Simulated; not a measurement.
Input:

HfO2:
```yaml
crystal:
  lattice:
    - [5.04641, 0.00000, 0.00000]
    - [0.00000, 9.98273, 0.00000]
    - [0.00000, 0.00000, 5.21867]
  atoms:
    - { symbol: Hf, position: [0.75422, 0.11530, 0.46431] }
    - { symbol: Hf, position: [0.24578, 0.88470, 0.53569] }
    - { symbol: Hf, position: [0.74578, 0.88470, 0.96431] }
    - { symbol: Hf, position: [0.25422, 0.11530, 0.03569] }
    - { symbol: Hf, position: [0.25422, 0.38470, 0.53569] }
    - { symbol: Hf, position: [0.74578, 0.61530, 0.46431] }
    - { symbol: Hf, position: [0.24578, 0.61530, 0.03569] }
    - { symbol: Hf, position: [0.75422, 0.38470, 0.96431] }
    - { symbol: O, position: [0.99747, 0.47678, 0.26159] }
    - { symbol: O, position: [0.00253, 0.52322, 0.73841] }
    - { symbol: O, position: [0.50253, 0.52322, 0.76159] }
    - { symbol: O, position: [0.49747, 0.47678, 0.23841] }
    - { symbol: O, position: [0.49747, 0.02322, 0.73841] }
    - { symbol: O, position: [0.50253, 0.97678, 0.26159] }
    - { symbol: O, position: [0.00253, 0.97678, 0.23841] }
    - { symbol: O, position: [0.99747, 0.02322, 0.76159] }
    - { symbol: O, position: [0.62779, 0.29035, 0.62493] }
    - { symbol: O, position: [0.37221, 0.70965, 0.37507] }
    - { symbol: O, position: [0.87221, 0.70965, 0.12493] }
    - { symbol: O, position: [0.12779, 0.29035, 0.87507] }
    - { symbol: O, position: [0.12779, 0.20965, 0.37507] }
    - { symbol: O, position: [0.87221, 0.79035, 0.62493] }
    - { symbol: O, position: [0.37221, 0.79035, 0.87507] }
    - { symbol: O, position: [0.62779, 0.20965, 0.12493] }
```

This is the PBEsol-relaxed structure. x, y and z are the axes in which the lattice vectors are written.

Task: All from DFT-PBEsol with PAW potentials, unless another level is named. Give the electronic dielectric constant ε∞ (DFPT).

Result: 5.03 (xx), 5.29 (yy), 5.17 (zz).

Task: And the Born charges (a third of the trace)?

Result: Hf +5.24, O -2.65 to -2.59 e.

Space group Pbca. The first step of the workflow began from a Materials Project structure, measured or hypothetical; the Crystallography Open Database files this formula in space group No. 61, but the cells were not matched. It is not the phase usual at ambient conditions (space group No. 14, 29). Symmetry was held in the PBEsol relaxation; its stability against distortions is not shown here. No spin polarisation was allowed. Spin–orbit coupling is left out wherever it is not named.

Potentials: the earlier of the program's two PAW sets. The files were generated under PBE; for other functionals the program regenerates the frozen cores, and for LDA and PBEsol the local potential too.
